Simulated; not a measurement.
A structure of CdS relaxed with PBEsol (plane waves to 420 eV, PAW, scalar-relativistic); single points at other levels follow on the same geometry (PAW; HSE06 at 420 eV on a 8×8×8 k-mesh; no spin-orbit coupling). Space group Fm-3m (No. 225).

```
CdS
1.0
    0.00000     2.69866     2.69866
    2.69866     0.00000     2.69866
    2.69866     2.69866     0.00000
Cd S
1 1
Direct
  0.00000   0.00000   0.00000
  0.50000   0.50000   0.50000
```

```json
[
 {"level": "PBEsol", "gap (eV)": "0.13", "kind": "indirect", "conduction minimum": "X"},
 {"level": "HSE06", "gap (eV)": "(withheld)", "kind": "–", "conduction minimum": "(withheld)"}
]
```

Problem. Fill in the missing entries.

Solution. 
- HSE06, gap (eV): 1.24
- HSE06, conduction minimum: X

HSE06 gaps come from a coarse mesh plus a few chosen points, so they may be too large. No spin polarisation in the result.

The run could not lose the symmetry of its start.

All atoms sit on sites fixed by symmetry, so only the cell could relax.

The relaxed structure has the type that CdS is known to take under pressure; here it was relaxed at zero pressure, from a generated start.
